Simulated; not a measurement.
Input and command of a calculation (plane waves; scalar-relativistic PAW potentials unless the input names others):

```yaml
crystal:
  lattice:
    - [2.04994648, 1.1835371521, 8.2209021078]
    - [-2.04994648, 1.1835371521, 8.2209021078]
    - [0.0, -2.3670743041, 8.2209021078]
  atoms:
    - { symbol: ALx, position: [1.0020195336, 1.0020195336, 1.0020195336] }
    - { symbol: Bi, position: [0.5002954461, 0.5002954461, 0.5002954461] }
    - { symbol: As, position: [0.1064730635, 0.1064730635, 0.1064730635] }
    - { symbol: As, position: [0.6412129569, 0.6412129569, 0.6412129569] }
basis:
  ecutwfc: 420
kpoints:
  mp_grid: { grid: [12, 12, 12] }
hamiltonian:
  xc: pbe
scf:
  occupations: { method: gaussian, width: 0.1 }
  max_iter: 80
output:
  forces: true
  eigenvalues: true
  stress: true
```

```bash
dft run input.yaml --threads 1 --pin off --max-ram 2560MiB --backend cpu --events-out ev --progress --plain --runs-dir out
```

Task: What is wrong with this input?

Result: The program refuses it, because of an unknown element (crystal.atoms[0].symbol: "Al" → "ALx"). With the sound run's settings it is accepted.

Abridged log:
```
Error: YAML parse error: error: line 7 column 17: `ALx` is not an element symbol (H … Og, case-exact)
 --> <input>:7:17
  |
5 |     - [0.0, -2.3670743041, 8.2209021078]
6 |   atoms:
7 |     - { symbol: ALx, position: [1.0020195336, 1.0020195336, 1.0020195336] }
  |                 ^ `ALx` is not an element symbol (H … Og, case-exact)
8 |     - { symbol: Bi, position: [0.5002954461, 0.5002954461, 0.5002954461] }
9 |     - { symbol: As, position: [0.1064730635, 0.1064730635, 0.1064730635] }
  |
```